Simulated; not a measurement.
# TiZnSiO5 — electric field gradients

The cell is a computed structure from the Materials Project (it need not be an observed phase).

```xyz
16
Lattice="5.4477 0.0000 0.0000 -0.6627 5.4079 0.0000 -2.1300 -2.4475 6.6348" Properties=species:S:1:pos:R:3 pbc="T T T"
Ti    1.0502    4.1569    3.2580
Ti    0.5615   -2.3778    6.5700
Zn   -1.0286   -0.6173    4.2780
Zn    2.9349    2.8176    0.9106
Si    2.6364    1.7778    5.0947
Si    0.1147    1.3039    1.8099
O     1.3383    1.7393    6.1178
O     2.5131    3.1487    4.1850
O     1.4573    1.3522    0.8504
O     0.2195   -0.0344    2.7716
O     0.1279    2.6288    2.7674
O     4.1693    1.3109    0.9451
O     2.7537    0.4123    4.2034
O    -1.4375    1.8854    5.9833
O     2.0553    4.3504    1.7553
O     0.6204   -1.2839    5.1142
```

Sites (sets of like atoms) are named by element and the number of their first atom in this list.

All values are calculated (DFT, r2SCAN, plane waves and PAW, scalar-relativistic, 500 eV cutoff, Γ-centred 4×4×3 k-points, Fermi–Dirac smearing 0.02 eV), not measured.

C_Q = eQV_zz/h, which is 24.18 MHz for Q = 1 b and V_zz = 10²¹ V/m²; η = (V_xx − V_yy)/V_zz.

Ti-47: I = 5/2, Q = 302.0 mb; ⁶⁷Zn: I = 5/2, Q = 122.0 mb; ¹⁷O: I = 5/2, Q = -25.58 mb. Q values from Pyykkö, Mol. Phys. 116, 1328 (2018).

```json
{"site": "Ti1", "atoms (order as listed)": "1", "first shell": "6 O at 1.82–2.18 Å", "V_xx, V_yy, V_zz (10²¹ V/m²)": "0.79, 1.11, -1.90", "η": "0.17", "C_Q (MHz)": "-13.9"}
{"site": "Ti2", "atoms (order as listed)": "2", "first shell": "6 O at 1.82–2.18 Å", "V_xx, V_yy, V_zz (10²¹ V/m²)": "0.87, 1.34, -2.20", "η": "0.21", "C_Q (MHz)": "-16.1"}
{"site": "Zn3", "atoms (order as listed)": "3", "first shell": "4 O at 1.96–2.06 Å; also 4 O at 3.06–3.26 Å", "V_xx, V_yy, V_zz (10²¹ V/m²)": "-0.97, -8.26, 9.23", "η": "0.79", "C_Q (MHz)": "27.2"}
{"site": "Zn4", "atoms (order as listed)": "4", "first shell": "4 O at 1.95–2.08 Å; also 4 O at 2.95–3.32 Å", "V_xx, V_yy, V_zz (10²¹ V/m²)": "-1.07, -8.49, 9.56", "η": "0.78", "C_Q (MHz)": "28.2"}
{"site": "Si5", "atoms (order as listed)": "5", "first shell": "4 O at 1.63–1.65 Å", "V_xx, V_yy, V_zz (10²¹ V/m²)": "0.44, 0.73, -1.17", "η": "0.24", "C_Q (MHz)": "–"}
{"site": "Si6", "atoms (order as listed)": "6", "first shell": "4 O at 1.63–1.65 Å", "V_xx, V_yy, V_zz (10²¹ V/m²)": "0.33, 0.61, -0.94", "η": "0.29", "C_Q (MHz)": "–"}
{"site": "O7", "atoms (order as listed)": "7", "first shell": "1 Si at 1.65 Å, 1 Ti at 1.99 Å, 1 Zn at 2.05 Å", "V_xx, V_yy, V_zz (10²¹ V/m²)": "-0.20, -5.73, 5.93", "η": "0.93", "C_Q (MHz)": "-3.67"}
{"site": "O8", "atoms (order as listed)": "8", "first shell": "1 Si at 1.65 Å, 1 Ti at 2.00 Å, 1 Zn at 2.06 Å; also 1 Zn at 3.32 Å", "V_xx, V_yy, V_zz (10²¹ V/m²)": "-0.22, -5.77, 5.98", "η": "0.93", "C_Q (MHz)": "-3.70"}
{"site": "O9", "atoms (order as listed)": "9", "first shell": "1 Si at 1.65 Å, 1 Ti at 2.00 Å, 1 Zn at 2.08 Å; also 1 Zn at 3.26 Å", "V_xx, V_yy, V_zz (10²¹ V/m²)": "-0.21, -5.82, 6.03", "η": "0.93", "C_Q (MHz)": "-3.73"}
{"site": "O10", "atoms (order as listed)": "10", "first shell": "1 Si at 1.65 Å, 1 Ti at 1.99 Å, 1 Zn at 2.04 Å", "V_xx, V_yy, V_zz (10²¹ V/m²)": "-0.18, -5.60, 5.78", "η": "0.94", "C_Q (MHz)": "-3.57"}
{"site": "O11", "atoms (order as listed)": "11", "first shell": "1 Si at 1.63 Å, 1 Ti at 1.85 Å, angle 146°; also 2 Zn at 3.20–3.23 Å", "V_xx, V_yy, V_zz (10²¹ V/m²)": "-2.02, -3.54, 5.57", "η": "0.27", "C_Q (MHz)": "-3.44"}
{"site": "O12", "atoms (order as listed)": "12", "first shell": "1 Si at 1.64 Å, 1 Zn at 1.95 Å, 1 Ti at 2.18 Å", "V_xx, V_yy, V_zz (10²¹ V/m²)": "0.49, 6.46, -6.95", "η": "0.86", "C_Q (MHz)": "4.30"}
{"site": "O13", "atoms (order as listed)": "13", "first shell": "1 Si at 1.63 Å, 1 Zn at 1.96 Å, 1 Ti at 2.18 Å", "V_xx, V_yy, V_zz (10²¹ V/m²)": "0.66, 6.13, -6.79", "η": "0.81", "C_Q (MHz)": "4.20"}
{"site": "O14", "atoms (order as listed)": "14", "first shell": "1 Si at 1.64 Å, 1 Ti at 1.85 Å, angle 145°; also 2 Zn at 3.06–3.12 Å", "V_xx, V_yy, V_zz (10²¹ V/m²)": "-1.78, -3.76, 5.54", "η": "0.36", "C_Q (MHz)": "-3.43"}
{"site": "O15", "atoms (order as listed)": "15", "first shell": "2 Ti at 1.82–2.14 Å, 1 Zn at 1.96 Å; also 1 Zn at 3.07 Å", "V_xx, V_yy, V_zz (10²¹ V/m²)": "0.22, 3.35, -3.57", "η": "0.88", "C_Q (MHz)": "2.21"}
{"site": "O16", "atoms (order as listed)": "16", "first shell": "2 Ti at 1.82–2.15 Å, 1 Zn at 1.97 Å; also 1 Zn at 2.95 Å", "V_xx, V_yy, V_zz (10²¹ V/m²)": "0.29, 3.27, -3.56", "η": "0.84", "C_Q (MHz)": "2.20"}
```

At O11 and O14 V_zz runs parallel to the line that joins its two neighbours (within 8°) in each case.

Si has no stable isotope with a ground-state quadrupole moment in the table, so no C_Q is given.

At this cell the r2SCAN pressure is -6 GPa, so with r2SCAN the cell would shrink if it were relaxed. The entry's cell may itself be off. With these PAW files V_zz is typically within 2 to 3 % of all-electron values, but misses above 10 % occur on Zn. Where η is near 1 the sign of V_zz means little.

A run of the calculation behind this (16 atoms in its input) took 2.3 min (wall time) on one thread of Arm Neoverse V1. Command: `dft run input.yaml --threads 1 --pin off --max-ram 2560MiB --backend cpu --events-out ev --progress --plain --runs-dir out`. The host was shared, so the time is rough. The program was a development build.
